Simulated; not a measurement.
SnO2:
```
SnO2
1.0
    4.72016     0.00000     0.00000
    0.00000     4.72016     0.00000
    0.00000     0.00000     3.18872
Sn O
2 4
Direct
  0.50000   0.50000   0.50000
  0.00000   0.00000   0.00000
  0.19393   0.80607   0.50000
  0.80607   0.19393   0.50000
  0.69393   0.69393   0.00000
  0.30607   0.30607   0.00000
```

x, y and z are the axes in which the lattice vectors are written.

Q: Give the high-frequency dielectric tensor and the Born effective charge tensors of the independent atoms from DFPT, LDA in a plane-wave PAW code.

A: 
ε∞:
```
4.43  0.00  0.00
0.00  4.43  0.00
0.00  0.00  4.76
```
Z* of atom 1 (Sn), rows: field, columns: displacement, in e:
```
 4.12  -0.45   0.00
-0.45   4.12   0.00
 0.00   0.00   4.53
```
Z* of atom 3 (O), rows: field, columns: displacement, in e:
```
-2.06   0.73   0.00
 0.73  -2.06   0.00
 0.00   0.00  -2.27
```

Space group P4_2/mnm (rutile). The cell was relaxed with LDA under the symmetry of its start; phonons on a q-mesh show no instability. Spin–orbit coupling is left out wherever it is not named.

Potentials: the earlier of the program's two PAW sets. The files were generated under PBE; for other functionals the program regenerates the frozen cores, and for LDA and PBEsol the local potential too.
